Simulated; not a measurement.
Crystals of one structure type (rock salt) and one family of elements, relaxed and computed with PBE in a plane-wave PAW code.

| crystal | V (Å³/atom) | B₀ by P(V) fit (GPa) |
|---|---|---|
| BP | 10.07 | 163 |
| BAs | 12.30 | 131 |
| GaP | 17.15 | ? |
| BiB | 18.37 | 81.7 |
| GaAs | 19.61 | 70.2 |
| GaSb | 24.36 | 54.8 |
| GaBi | 26.98 | 47.6 |

Q: Fit a straight line to ln B₀ against ln V and predict the withheld value.

A: Least squares on the 6 shown rows: ln B₀ = -1.26 × ln V + (8.026), with a scatter of 2 %. For GaP this gives 85.2. The run itself gave 88.0, above the line by somewhat more than the scatter.

Constructed cells (a structure type filled with these elements, in neither database checked): BiB, rock salt; GaSb, rock salt; GaBi, rock salt. Typed or built starts, not in the databases checked: BP, rock salt; BAs, rock salt; GaP, rock salt; GaAs, rock salt. Not the usual ambient phase: BP, rock salt; BAs, rock salt; GaP, rock salt; GaAs, rock salt; GaSb, rock salt. All cells were relaxed under the symmetry of their starts (and spin orders); stability against distortions was not tested throughout. Spin–orbit coupling is left out wherever it is not named.

Potentials: the later of the program's two PAW sets.
